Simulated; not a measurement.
## Computed properties of AlPd3N

AlPd$_{3}$N:
```yaml
crystal:
  lattice:
    - [4.07680, 0.00000, 0.00000]
    - [0.00000, 4.07680, 0.00000]
    - [0.00000, 0.00000, 4.07680]
  atoms:
    - { symbol: Al, position: [0.00000, 0.00000, 0.00000] }
    - { symbol: Pd, position: [0.00000, 0.50000, 0.50000] }
    - { symbol: Pd, position: [0.50000, 0.00000, 0.50000] }
    - { symbol: Pd, position: [0.50000, 0.50000, 0.00000] }
    - { symbol: N, position: [0.50000, 0.50000, 0.50000] }
```

Space group Pm-3m (No. 221), anti-perovskite; conventional cell a = b = c = 4.077 Å, α = β = γ = 90.00°.

Method: PBEsol in a plane-wave PAW code. Geometry: relaxed at this level of theory. Other levels are named where they apply.

Cell and energy:

```json
{
  "volume_per_atom": "13.55 Å³",
  "density": "8.83 g/cm³",
  "Formation energy from the elements (no fitted shifts)": "-0.038 eV/atom"
}
```

Electronic structure:

```json
{
  "electronic_character": "metallic (no gap)",
  "Density of states at the Fermi level": "0.26 states/eV per atom (mean over ±0.08 eV)",
  "Gap with spin–orbit coupling": "none (metallic)"
}
```

Mechanics:

```json
{
 "Bulk modulus (Birch–Murnaghan fit)": "193 GPa",
 "Pressure derivative B′": "5.0",
 "Elastic constants (relaxed ions, GPa)": "C11 = 312, C12 = 134, C44 = 29.9",
 "mechanical_stability": "stable (all eigenvalues of C positive)",
 "hill_bulk_and_shear_moduli": "194 and 47.2 GPa",
 "Young's modulus": "131 GPa",
 "Poisson's ratio": "0.39",
 "debye_temperature_from_the_elastic_constants": "326 K"
}
```

Phonons:

```json
{
  "highest_zone_centre_frequency": "538 cm⁻¹",
  "zone_centre_stability": "unstable, softest mode 64i cm⁻¹"
}
```

The start of the workflow was typed in or built on a structure type; neither database checked (COD, Materials Project) lists it. Its standing as an ambient phase is unchecked. Symmetry was held in the PBEsol relaxation. No spin polarisation was allowed. As this level gives no gap, shear constants depend on the k-mesh and smearing (Fermi–Dirac, 0.1 eV here). As this level gives no gap, phonon frequencies hold no LO–TO term and depend on the k-mesh and smearing (Fermi–Dirac, 0.1 eV here). The references are the lowest solids computed at this level, not always the standard phases (solids in place of the gases). Scalar-relativistic: spin–orbit coupling is off unless named, which matters more the heavier the elements.

Potentials: the earlier of the program's two PAW sets. The files were generated under PBE; for other functionals the program regenerates the frozen cores, and for LDA and PBEsol the local potential too.
